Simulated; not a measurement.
Consider the following.

SiRu:
```cif
data_RuSi
_chemical_formula_sum 'Si1 Ru1'
_space_group_name_H-M_alt 'Pm-3m'
_space_group_IT_number 221
_space_group_name_Hall '-P 4 2 3'
_cell_length_a 2.89318
_cell_length_b 2.89318
_cell_length_c 2.89318
_cell_angle_alpha 90.000
_cell_angle_beta 90.000
_cell_angle_gamma 90.000
loop_
_atom_site_label
_atom_site_type_symbol
_atom_site_symmetry_multiplicity
_atom_site_Wyckoff_symbol
_atom_site_fract_x
_atom_site_fract_y
_atom_site_fract_z
_atom_site_occupancy
Si1 Si 1 b 0.50000 0.50000 0.50000 1
Ru1 Ru 1 a 0.00000 0.00000 0.00000 1
```

This is the LDA-relaxed structure.

Problem. All from LDA (plane waves, PAW), unless another level is named. Give the electronic character.

Solution. metallic (no gap).

Problem. Give the density of states at the Fermi level.

Solution. 0.10 states/eV per atom (mean over ±0.08 eV).

Problem. And the formation energy from the elements (no fitted shifts)?

Solution. -0.71 eV/atom.

The workflow started from a Materials Project entry (that database holds measured and hypothetical structures alike); the Crystallography Open Database copy checked does not list it. Its standing as an ambient phase is unchecked. The LDA relaxation kept the symmetry of its start; its stability against distortions is not shown here. No spin polarisation was allowed. The references are the lowest solids computed at this level, not always the standard phases. Scalar-relativistic: spin–orbit coupling is off unless named, which matters more the heavier the elements.

Potentials: the earlier of the program's two PAW sets. The files were generated under PBE; for other functionals the program regenerates the frozen cores, and for LDA and PBEsol the local potential too.
